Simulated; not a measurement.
Input file for the program:

Input:
```yaml
crystal:
  lattice:
    - [1.2223560128, 0.705727573, 6.9397026625]
    - [-1.2223560128, 0.705727573, 6.9397026625]
    - [0.0, -1.411455146, 6.9397026625]
  atoms:
    - { symbol: C, position: [0.9199871477, 0.9199871477, 0.9199871477] }
    - { symbol: C, position: [0.0800128523, 0.0800128523, 0.0800128523] }
    - { symbol: C, position: [0.2533001496, 0.2533001496, 0.2533001496] }
    - { symbol: C, position: [0.7466998504, 0.7466998504, 0.7466998504] }
kpoints:
  mp_grid: { grid: [19, 19, 19] }
  band_path:
    path:
      - [[0.0, 0.0, 0.0], [0.5, 0.5, 0.5], [0.8264388586, 0.1735611414, 0.5]]  # Γ-T-H_2
      - [[0.5, -0.1735611414, 0.1735611414], [0.5, 0.0, 0.0], [0.0, 0.0, 0.0], [0.3367805707, -0.3367805707, 0.0]]  # H_0-L-Γ-S_0
      - [[0.6632194293, 0.0, 0.3367805707], [0.5, 0.0, 0.5], [0.0, 0.0, 0.0]]  # S_2-F-Γ
    npoints: 16
basis: { xc_grid: 2 }
hamiltonian:
  xc: lda
  pseudopotentials: { kind: paw }
scf:
  n_extra_bands: 8
  convergence: { dr2_threshold: 0.0000000001 }
  occupations: { method: gaussian, width: 0.05 }
checkpoint: { write: metal.run }
output:
  forces: true
  stress: true
  eigenvalues: true
  cutoff_correction: 700 eV
  dos:
    e_range: [-15.0, 12.0]
    de: 0.05
    nscf_kmesh: { grid: [29, 29, 29] }
    projected: { site_lists: { cell: [C] } }
```

Output (shortened):

```
basis.fft_grid_basis auto: the FFT boxes are laid along the combinations [[1, 0, -1], [0, 1, -1], [0, 0, 1]] of the cell's own vectors, 2.445, 2.445 and 7.082 …
Pseudopotential: C, paw, valence charge 4
Functional definition: SPW92
Crystal: 4 atoms, lattice volume = 35.919 Å³
Basis set: ecut = 420 eV, 695 PW (Γ), FFT grids on a1−a3, a2−a3, a3, exchange–correlation on 36×36×96 points (8 copies of the dense FFT grid, shifted against one another)
Bands: 16, of which v1, the nominal top of the filled ones, is band 8 counted from 1 (7 counted from 0)
Symmetry: 12 space group operations
Space group: R-3m (ITA 166), of the structure as read, at distance tolerance 3.3e-5 Å
k-points: 670 of 6859
SCF iter   1: F=—  HF=-971.915834 eV  |F-HF|=—  |Δ(HF+E_count)|=         —  Δρ=5.92e-3  dr2=4.40e-3  ethr=1.77e-3  ⟨swp⟩=5.0  Hψ=50399  notcnv=0  defer=744
preconditioner: auto → none
SCF iter   2: F=—  HF=-971.915503 eV  |F-HF|=—  |Δ(HF+E_count)|=   3.31e-4  Δρ=2.83e-3  dr2=1.05e-3  ethr=2.75e-5  ⟨swp⟩=2.1  Hψ=19021  notcnv=0  defer=1087
SCF iter   3: F=—  HF=-971.915491 eV  |F-HF|=—  |Δ(HF+E_count)|=   1.21e-5  Δρ=9.00e-4  dr2=8.08e-4  ethr=6.59e-6  ⟨swp⟩=2.5  Hψ=13563  notcnv=0  defer=1087
SCF iter   4: F=—  HF=-971.915266 eV  |F-HF|=—  |Δ(HF+E_count)|=   2.25e-4  Δρ=7.93e-5  dr2=2.63e-6  ethr=5.05e-6  ⟨swp⟩=2.3  Hψ=12175  notcnv=0  defer=1087
SCF iter   5: F=—  HF=-971.915265 eV  |F-HF|=—  |Δ(HF+E_count)|=   8.59e-7  Δρ=4.54e-5  dr2=6.15e-7  ethr=1.64e-8  ⟨swp⟩=2.1  Hψ=14210  notcnv=0  defer=1087
SCF iter   6: F=—  HF=-971.915265 eV  |F-HF|=—  |Δ(HF+E_count)|=   4.49e-7  Δρ=1.09e-5  dr2=1.74e-8  ethr=3.84e-9  ⟨swp⟩=2.8  Hψ=14911  notcnv=0  defer=1087
SCF iter   7: F=—  HF=-971.915265 eV  |F-HF|=—  |Δ(HF+E_count)|=  9.67e-10  Δρ=4.41e-6  dr2=1.93e-9  ethr=1.09e-10  ⟨swp⟩=2.6  Hψ=14660  notcnv=0  defer=1087
SCF iter   8: F=-971.915265 eV  HF=-971.915265 eV  |F-HF|=1.63e-11  |Δ(HF+E_count)|=   1.33e-9  Δρ=4.66e-7  dr2=2.72e-11  ethr=1.00e-12  ⟨swp⟩=8.1  Hψ=50170  notcnv=0
SCF 1 converged in 8 iterations: F = -971.915265 eV  dr2 = 2.72e-11
NSCF: frozen V_eff on 115 k-points
NSCF: frozen V_eff on 2255 k-points
SCF converged after 8 iterations
Free energy (F): -971.915265 eV
Harris-Foulkes:  -971.915265 eV  (|F-HF|=1.63e-11)
Internal energy: -971.915265 eV  (E = F + TS)
E sigma→0 (E₀):  -971.915265 eV
Entropy (-TS):    0.000000 eV ( 0.000 meV/atom)
Estimated correction to a cutoff of 700 eV: -0.018317 eV
Fermi energy:    6.551053 eV
--- Per-component energies (eV) ---
  E_band       = -41.985365
  E_kinetic    = 366.135741
  E_local      = -664.215222  (includes V_loc(G=0)·N_el)
  E_nonlocal   = 114.303964
  E_hartree    = 204.930025
  E_xc         = -190.649643
  E_vxc        = -237.053521  (∫ρ·V_xc dr)
  E_paw        = -367.858756  (= ΣΔE_a)
  E_vpaw       = -31.016379  (= ΣTr[D̂ρ^β])
  E_aug_tail   = 0.000038  (compensation charges beyond the density's cutoff)
  E_ewald      = -434.812742
  E_core_change = 0.251330  (= ΣΔE_core)
  E_smearing   =  0.000000  (= −TS)
  E_closure    =  0.000000  (closes the sum)
  Σ components = -971.915265   (vs F -971.915265, Δ=0.00e0)
  [band-id]    e_kinetic+e_local+e_nonlocal+2·e_hartree+e_vxc+e_vpaw+e_augmentation_tail = -41.985329   (vs E_band -41.985365, Δ=3.63e-5)
--- Forces (eV/Å), atoms counted from 1 ---
  atom   1  C      0.00000000     0.00000000     0.00213860
  atom   2  C      0.00000000     0.00000000    -0.00213860
  atom   3  C      0.00000000     0.00000000     0.00005691
  atom   4  C      0.00000000     0.00000000    -0.00005691
  max |Σ_I F_I| component: 1.85e-17 eV/Å
--- Stress (GPa, compression-positive) ---
        0.021273       0.000000       0.000000
        0.000000       0.021273       0.000000
        0.000000       0.000000      -0.012841
  P = ⅓ Tr σ = 0.0099 GPa (0.099 kbar)
--- Band table (eV; the first three rows and the last of 670) ---
  k-point 0: bands = ["-13.0935", "-12.8368", "-2.1181", "-0.3634", "3.5222", "3.5222", "3.5234", "3.5234", "10.0338", "14.9919", "14.9919", "14.9936", "14.9936", "15.8557", "18.1452", "18.1492"]
  k-point 1: bands = ["-13.0267", "-12.7715", "-2.0350", "-0.2873", "3.2551", "3.2637", "3.3752", "3.3816", "10.1193", "15.0260", "15.0335", "15.2786", "15.2855", "15.9153", "17.9072", "17.9262"]
  k-point 2: bands = ["-12.8269", "-12.5760", "-1.7863", "-0.0599", "2.5169", "2.5359", "2.9842", "2.9949", "10.3764", "15.0709", "15.0978", "16.0880", "16.0937", "16.1055", "17.2259", "17.2882"]
  k-point 669: bands = ["-12.9415", "-12.8635", "-1.4131", "-1.0695", "3.2489", "3.2701", "3.3693", "3.3880", "12.1516", "12.9379", "15.0027", "15.0669", "15.2558", "15.3107", "17.8011", "18.0476"]
```

Cost: roughly 120 core-seconds on shared cores.

The first step of the workflow began from a Materials Project structure, measured or hypothetical; the Crystallography Open Database files this formula in space group No. 166, but the cells were not matched. It is not the phase usual at ambient conditions (space group No. 194, 227). The LDA relaxation kept the symmetry of its start; its stability against distortions is not shown here. A crystal of weakly bound layers computed without a dispersion correction: the cell and the soft elastic constants depend strongly on that.

Potentials: the later of the program's two PAW sets.

The program is a plane-wave DFT code.
